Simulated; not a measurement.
Sr3BiN (anti-perovskite, Pm-3m), plane-wave PAW PBE, all energies at zero smearing, with the estimated change up to a 700 eV cutoff added, with one set of potentials and settings (totals compare only within such a set). Cell of 5 atoms (3 Sr, 1 Bi, 1 N): -23417.579 eV.

```json
[
 {"element": "Sr", "reference phase": "C2/m, 3 atoms in the cell", "E (eV/atom)": "-3544.2201"},
 {"element": "Bi", "reference phase": "R-3m, 2 atoms in the cell", "E (eV/atom)": "-12396.5536"},
 {"element": "N", "reference phase": "Pa-3, 8 atoms in the cell", "E (eV/atom)": "-384.0325"}
]
```

Formation energy per atom, worked out: (-23417.579 − 3×(-3544.2201) − 1×(-12396.5536) − 1×(-384.0325))/5 = -0.867 eV/atom (-84 kJ per mol of atoms), at 0 K, without zero-point energy or fitted corrections.

The first step of the workflow began from a Materials Project structure, measured or hypothetical; the Crystallography Open Database copy checked does not list it. Whether it is the stable phase at ambient conditions was not checked. The cell was relaxed with PBE under the symmetry of its start; its stability against distortions is not shown here. The references are the lowest solids computed at this level, not always the standard phases (solids in place of the gases). Spin–orbit coupling is left out wherever it is not named.

Potentials: the later of the program's two PAW sets.
